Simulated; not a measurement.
Polymorphs and borrowed structures of Cs₃SbF₆

Cs₃SbF₆ was placed in 5 structures, taken from a database of computed structures, borrowed from other compounds or built from prototypes, and relaxed with PBEsol and then r2SCAN+rVV10 in a plane-wave code, symmetry kept. Energies are static, from a final single point; gaps are the least over its mesh and special points. Computed values for non-magnetic cells; some structures come from databases, others from prototypes and may be hypothetical.

```csv
start,ends in,volume (Å³/atom),"energy, r2SCAN+rVV10 (meV/atom)","gap, r2SCAN+rVV10 (eV)",shaken (PBEsol)
K3RuF6 type (No. 139),Fm-3m,24.20,32,4.02,not tested
Na3YCl6 type (No. 148),R-3,23.54,0,4.40,not tested
database cell Fm-3m (10 atoms),Fm-3m,24.20,32,4.02,not tested
Na3AlF6 type (No. 148),R-3,23.53,0,4.40,not tested
Cs3YF6 type (No. 139),I4/mmm,24.57,75,3.22,not tested
```
Energies count from the lowest cell; the last column tells what a randomly displaced small cell does when relaxed without symmetry, which tests only the distortions that fit it.

Of the symmetric cells the lowest is the one started from Na3AlF6 type (No. 148), which ends in R-3 (No. 148), 32 meV an atom below the next (database cell Fm-3m (10 atoms)). Other structures, not tried here, could lie lower.

The start from Na3YCl6 type (No. 148) relaxes into the same structure as Na3AlF6 type (No. 148). The start from K3RuF6 type (No. 139) relaxes into the same structure as database cell Fm-3m (10 atoms).

The cells in order of energy (the first three):
- Na3AlF6 type (No. 148): R-3, 23.53 Å³ an atom. Cs is surrounded by 6 F at 2.87 Å; Cs is surrounded by 6 F at 2.96–3.21 Å; Sb is surrounded by 6 F at 2.20 Å; F is surrounded by 1 Sb at 2.20 Å and 3 Cs at 2.87–3.21 Å.
- database cell Fm-3m (10 atoms): Fm-3m, 24.20 Å³ an atom. Around Cs lie 12 F at 3.51 Å; around Cs lie 6 F at 2.76 Å; around Sb lie 6 F at 2.18 Å; around F lie 1 Sb at 2.18 Å and 5 Cs at 2.76–3.51 Å.
- Cs3YF6 type (No. 139): I4/mmm, 24.57 Å³ an atom. Cs has 4 F at 2.89 Å; Cs has 2 F at 2.86 Å; Sb has 6 F at 2.15–2.29 Å; F has 1 Sb at 2.15 Å and 2 Cs at 2.89 Å; F has 1 Sb at 2.29 Å and 1 Cs at 2.86 Å.

The lowest symmetric cell:
```xyz
10
Lattice="3.5522 2.0508 5.3844 -3.5522 2.0508 5.3844 0.0000 -4.1017 5.3844" Properties=species:S:1:pos:R:3 pbc="T T T"
Cs    0.0000    0.0000    0.0000
Cs    0.0000    0.0000   12.0079
Cs    0.0000    0.0000    4.1454
Sb    0.0000    0.0000    8.0766
F     1.7690    0.3058    6.8043
F     1.1493   -1.3791    9.3490
F     0.6197    1.6849    9.3490
F    -0.6197   -1.6849    6.8043
F    -1.1493    1.3791    6.8043
F    -1.7690   -0.3058    9.3490
```

No spin-orbit coupling is included; it can move band edges with weight on the heavy atoms by tenths of an eV.

Wall time of the runs with 10 atoms in the input: r2SCAN+rVV10 single point (5 runs), 28 to 73 s each; PBEsol relaxation (5 runs), 30 s to 2.1 min each; r2SCAN+rVV10 relaxation (5 runs), 72 s to 5.2 min each. They ran on 4 threads of Intel Xeon Platinum 8259CL (Skylake/Cascade Lake) or Intel Xeon at 2.5 GHz (Skylake/Cascade Lake). Launch command: `dft run input.yaml --threads 4 --pin off --max-ram 4608MiB --backend cpu --events-out ev --progress --plain --runs-dir out`. This isn't a like-for-like benchmark. The hosts were shared, so the times are rough. The program was a development build.
